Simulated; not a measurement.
Data:

LaScO$_{3}$:
Space group Pnma (No. 62); a = 5.7959 Å, b = 8.0964 Å, c = 5.6783 Å, α = 90.00°, β = 90.00°, γ = 90.00°

| atom | site | symmetry | x | y | z |
|---|---|---|---|---|---|
| La | 4c | .m. | 0.4561 | 0.2500 | 0.4891 |
| O | 8d | 1 | 0.2041 | 0.0521 | 0.2042 |
| Sc | 4b | -1 | 0.0000 | 0.0000 | 0.5000 |
| O | 4c | .m. | 0.0322 | 0.2500 | 0.5980 |

This is the r²SCAN-relaxed structure.

Task: All from DFT-r²SCAN with PAW potentials, unless another level is named. Predict the electron effective mass with spin–orbit coupling.

Result: 1.0, 1.2, 2.0 mₑ (principal values).

Task: Next, the formation energy from the elements (no fitted shifts)?

Result: -3.82 eV/atom.

The r²SCAN relaxation kept the symmetry of its start. No spin polarisation was allowed. The references are the lowest solids computed at this level, not always the standard phases (solids in place of the gases). Scalar-relativistic: spin–orbit coupling is off unless named, which matters more the heavier the elements.

Potentials: the later of the program's two PAW sets.

Edges and masses are those of Kohn–Sham bands, whose gap is no quasiparticle gap.
